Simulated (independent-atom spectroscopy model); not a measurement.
X-ray reflectivity of CuO / WO₃ / Ru / InP

Model calculation of the specular X-ray reflectivity by Parratt recursion with Névot-Croce roughness and Henke factors; no beam divergence or background; θ is the grazing angle of incidence, not 2θ. Photon energy 10000 eV; layers from the top.

```tsv
layer	density (g/cm³)	thickness (nm)	roughness of its top (nm)
CuO	6.13	29.1	0.58
WO₃	7.01	33.4	0.22
Ru	12.23	4.78	0.95
InP	4.81	substrate	0.87
```

```
θ (°)  log₁₀ R
 0.06    -0.02
 0.07    -0.02
 0.08    -0.02
 0.09    -0.03
  0.1    -0.03
 0.11    -0.04
 0.12    -0.04
 0.13    -0.04
 0.14    -0.05
 0.15    -0.05
 0.16    -0.06
 0.17    -0.06
 0.18    -0.07
 0.19    -0.08
  0.2    -0.09
 0.21    -0.10
 0.22    -0.11
 0.23    -0.12
 0.24    -0.14
 0.25    -0.17
 0.26    -0.22
 0.27    -0.32
 0.28    -0.43
 0.29    -0.69
  0.3    -0.67
 0.31    -1.08
 0.32    -0.99
 0.33    -0.81
 0.34    -1.44
 0.35    -1.37
 0.36    -0.92
 0.37    -1.20
 0.38    -4.06
 0.39    -1.24
  0.4    -1.06
 0.41    -1.44
 0.42    -3.24
 0.43    -1.41
 0.44    -1.19
 0.45    -1.46
 0.46    -2.64
 0.47    -1.81
 0.48    -1.40
 0.49    -1.50
  0.5    -2.16
 0.51    -2.55
 0.52    -1.70
 0.53    -1.57
 0.54    -1.83
 0.55    -2.83
```

The reflectivity stays below one half from 0.27° on. Away from its ends the grid shows 7 minima deeper than 0.02 in log₁₀ R, and log₁₀ R is -2.8 at 0.55°.
